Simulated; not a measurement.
Al2O3 (corundum, space group No. 167) under volume change, DFT-r²SCAN with PAW potentials, shape and atoms relaxed at each volume.

```
V (Å³/atom)  E − E(relaxed) (meV/atom)  P (GPa)  gap on the k-mesh (eV)
-----------  -------------------------  -------  ----------------------
7.725                                ?        ?                       ?
7.980                             27.1    17.92                    7.94
8.235                                ?        ?                       ?
8.490                              0.0     0.01                    7.15
8.744                              5.8    -7.14                    6.78
8.999                             22.2   -13.30                    6.42
9.254                             47.6   -18.61                    6.07
```

Problem. What belongs in the gaps?

Solution. 
- 7.725, E − E(relaxed) (meV/atom): 64.2
- 7.725, P (GPa): 29.09
- 7.725, gap on the k-mesh (eV): 8.38
- 8.235, E − E(relaxed) (meV/atom): 6.4
- 8.235, P (GPa): 8.30
- 8.235, gap on the k-mesh (eV): 7.54

Problem. What does a third-order Birch–Murnaghan fit give for V₀, B₀ and B′?

Solution. V₀ = 8.49 Å³/atom, B₀ = 256 GPa, B′ = 3.9.

Problem. How does the gap respond to pressure near equilibrium?

Solution. dE_g/d ln V ≈ -12.7 eV, so dE_g/dP = −(dE_g/d ln V)/B₀ ≈ 50 meV/GPa (for the gap sampled on this mesh).

Space group R-3c (corundum). The r²SCAN relaxation kept the symmetry of its start; phonons on a q-mesh show no instability.

Potentials: the earlier of the program's two PAW sets. The files were generated under PBE; for other functionals the program regenerates the frozen cores, and for LDA and PBEsol the local potential too.
